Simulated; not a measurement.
SrZrO3:
```xyz
5
Lattice="4.3835 0.0000 0.0000 0.0000 4.3835 0.0000 0.0000 0.0000 4.3835" Properties=species:S:1:pos:R:3 pbc="T T T"
Sr     0.0000     0.0000     0.0000
Zr     2.1917     2.1917     2.1917
O      0.0000     0.0000     2.1917
O      2.1917     0.0000     0.0000
O      0.0000     2.1917     0.0000
```

Relaxed with PBE. Special points in fractions of this cell's reciprocal vectors: Γ (0.000, 0.000, 0.000); X (0.000, 0.500, 0.000); M (0.500, 0.500, 0.000); R (0.500, 0.500, 0.500).

### Question
List the band energies nearest the Fermi level at these points for the unnamed program at the PBE level (PAW).

### Answer
In eV from the Fermi level; about four levels below and three above (degenerate sets whole), none deeper than 8.9 eV; points with the same levels are listed once.

| k | below | above |
|---|---|---|
| Γ | -1.81 -1.81 -1.81 -0.55 -0.55 | 0.04 0.04 0.04 |
| X | -2.54 -2.54 -2.42 -2.42 | 0.01 0.01 0.17 |
| M | -2.66 -2.36 -2.36 -1.31 | 0.04 0.25 0.41 |
| R | -1.07 -1.07 -1.07 0.00 0.00 0.00 | 0.54 0.54 2.71 |

Space group Pm-3m (cubic perovskite). The workflow started from an entry of the Crystallography Open Database (COD), which files this formula under 3 space groups. Whether it is the stable phase at ambient conditions was not checked. The PBE relaxation kept the symmetry of its start; whether a distortion lowers the energy is not shown. The run is not spin-polarised. The volume lies over 15 % above that of the usual cell of this phase: another minimum, or an error of the functional. Spin–orbit coupling is left out wherever it is not named.

Potentials: the later of the program's two PAW sets.
